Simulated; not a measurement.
## ThAuSi in the BaPtSb-type structure

Method: PBEsol, scalar-relativistic; no spin polarisation; PAW, 420 eV, Γ-centred 8×8×8 mesh, 0.05 eV Gaussian smearing; PAW files: the program's generated set soft_2.

```
Th Au Si
1.0
     4.26999    0.00000    0.00000
    -2.13500    3.69792    0.00000
     0.00000    0.00000    4.10494
Th Au Si
1 1 1
Direct
  0.00000 0.00000 0.00000
  0.66667 0.33333 0.50000
  0.33333 0.66667 0.50000
```

The start was a prototype's sites filled with these elements; the Crystallography Open Database holds the compound in this structure.

Cell and atoms are those of this level's equilibrium.

The cell has space group P-6m2 (read at 0.01 Å). In it the stress is 0.00, 0.00, 0.00, 0.00, 0.00, 0.00 GPa and the largest force component 0.000 eV/Å. Each change below starts from this cell, without further relaxation. Stress is in GPa, positive in compression, in the order xx, yy, zz, yz, xz, xy; energies are counted from the cell above and are free energies with the smearing's entropy, which match forces and stress in a metal.

Question: One atom was moved along a Cartesian axis, and these forces appeared. Which atom, and about how far?
```
atom  Fx (eV/Å)      Fy     Fz
 Th1     -0.425   0.011  0.000
 Au2      0.257   0.006  0.000
 Si3      0.169  -0.017  0.000
```

Answer: Atom 1 (Th) is moved by 0.08 Å along x; the energy changes by 17.0 meV per cell.

Question: What stress follows from an engineering strain of 1 % in xz, atoms carried along?

Answer: 0.02, 0.01, 0.01, 0.00, -0.75, 0.00 GPa; the energy changes by 1.5 meV per cell.
The change of the stress over the strain gives a clamped-atom stiffness of about 75 GPa for this component.
In a harmonic crystal the energy would rise by V(½Cε² − σ₀ε), with σ₀ the stress of the unstrained cell, = 1.5 meV, which matches.

These numbers lack spin–orbit coupling. The cell is a metal with an odd number of electrons, and spin polarisation wasn't tried.

Timing: 3 timed runs behind this (PBEsol single point; inputs of 3 atoms) needed 9.6 to 22 s of wall time each, on 4 threads (processor not recorded). Launch command: `dft run input.yaml --threads 4 --pin off --max-ram 4096MiB --backend cpu --events-out ev --progress --plain --runs-dir out`. The program was a development build.
